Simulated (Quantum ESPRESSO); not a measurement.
LiAlH4 has the monoclinic space group C2/c (No. 15), Pearson symbol mS24. Conventional cell: a = 6.401 Å, b = 10.427 Å, c = 4.519 Å, α = 90.00°, β = 134.05°, γ = 90.00°. H1 on 8f has 1 Al at 1.651 Å and 2 Li at 2.023–2.101 Å (trigonal planar). H2 on 8f is coordinated by 1 Al at 1.645 Å and 1 Li at 2.051 Å (bent). Li on 4e sees 6 H at 2.023–2.101 Å. Al on 4e sees 4 H at 1.645–1.651 Å (tetrahedral). (Neighbours: up to the widest gap in distance over summed covalent radii, below 1.35, at either atom; cation-cation contacts left out.)
(The calculation used a cell of 12 atoms; values per cell refer to that cell.)

The geometry is that of Materials Project entry mp-1180547, symmetrised and not relaxed again.

**Question.** What does PBEsol (pw.x of Quantum ESPRESSO, ONCV potentials, without SOC) give for the electronic structure near the Fermi level?

**Answer.** The PBEsol gap is indirect, 3.67 eV, from Γ to 33 % of the way from Γ to M; the smallest direct gap is 3.69 eV. 

The structure is a Materials Project entry; no match was found in the copy of COD used, and its stability was not checked.
